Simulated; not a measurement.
Mn3SiN (anti-perovskite, Pm-3m), PBEsol in a plane-wave PAW code, all energies at zero smearing, with the estimated change up to a 700 eV cutoff added, with one set of potentials and settings (totals compare only within such a set). Cell of 5 atoms (1 Si, 1 N, 3 Mn): -12608.498 eV.

```
element                              reference phase  E (eV/atom)
-------  -------------------------------------------  -----------
Si                        Fd-3m, 2 atoms in the cell    -621.4938
N                          Pa-3, 8 atoms in the cell    -378.4910
Mn       I-43m, 29 atoms in the cell, spin-polarised   -3868.8358
```

Formation energy per atom, worked out: (-12608.498 − 1×(-621.4938) − 1×(-378.4910) − 3×(-3868.8358))/5 = -0.401 eV/atom (-39 kJ per mol of atoms), at 0 K, without zero-point energy or fitted corrections.

The start of the workflow was typed in or built on a structure type; neither database checked (COD, Materials Project) lists it. Whether it is the stable phase at ambient conditions was not checked. Symmetry was held in the PBEsol relaxation; whether a distortion lowers the energy is not shown. The final state is ferromagnetic, chosen from 4 collinear starts compared on coarse meshes (ties went to the first, and starts can fall back to one state), not a proven ground state. The volume moved by -19 % from the start of the relaxation. No Hubbard U is applied. The references are the lowest solids computed at this level, not always the standard phases (solids in place of the gases).

Potentials: the earlier of the program's two PAW sets. The files were generated under PBE; for other functionals the program regenerates the frozen cores, and for LDA and PBEsol the local potential too.
